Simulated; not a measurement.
The relaxed structure here is a generated cell of BeS: the first start was made by placing the elements on the sites of a structure type, and the end was not matched to a known phase here, so it may be hypothetical.

A relaxed structure of BeS. These are PBEsol (plane waves to 420 eV, PAW, scalar-relativistic) values and carry that method's errors.

```cif
data_BeS
_chemical_formula_sum 'Be1 S1'
_space_group_name_H-M_alt 'P 1'
_space_group_IT_number 1
_cell_length_a 3.18933
_cell_length_b 3.18933
_cell_length_c 2.89487
_cell_angle_alpha 90.000
_cell_angle_beta 90.000
_cell_angle_gamma 120.000
loop_
_space_group_symop_operation_xyz
  'x, y, z'
loop_
_atom_site_label
_atom_site_type_symbol
_atom_site_fract_x
_atom_site_fract_y
_atom_site_fract_z
_atom_site_occupancy
Be1 Be 0.00000 0.00000 0.00000 1
S1 S 0.33333 0.66667 0.50000 1
```

Task: Find the space group and the Wyckoff positions (tolerance 0.01 Å).

Result: Space group P-6m2 (No. 187); a = b = 3.189 Å, c = 2.895 Å, α = β = 90.00°, γ = 120.00°

| atom | site | symmetry | x | y | z |
|---|---|---|---|---|---|
| Be | 1a | -6m2 | 0.0000 | 0.0000 | 0.0000 |
| S | 1d | -6m2 | 0.3333 | 0.6667 | 0.5000 |

This is the AFLOW prototype AB_hP2_187_d_a (B_h, as in WC).

Task: Give the shortest distances between elements (the closest pairs, up to four, under 3.6 Å).

Result: Be–S 2.34 Å; S–S 2.89 Å; Be–Be 2.89 Å.

| Quantity | Value |
|---|---|
| Volume per atom | 12.75 Å³ |
| Density | 2.67 g/cm³ |
| Band gap | zero (metallic) |
| Density of states at the Fermi level | about 0.34 states/eV/atom (0.05 eV Fermi–Dirac broadening, 17×17×16 k-mesh) |

No spin polarisation in the result.

The run could not lower the symmetry of its start; a shaken copy of this end point relaxes with PBEsol to F-43m (No. 216), 0.88 eV/atom lower.
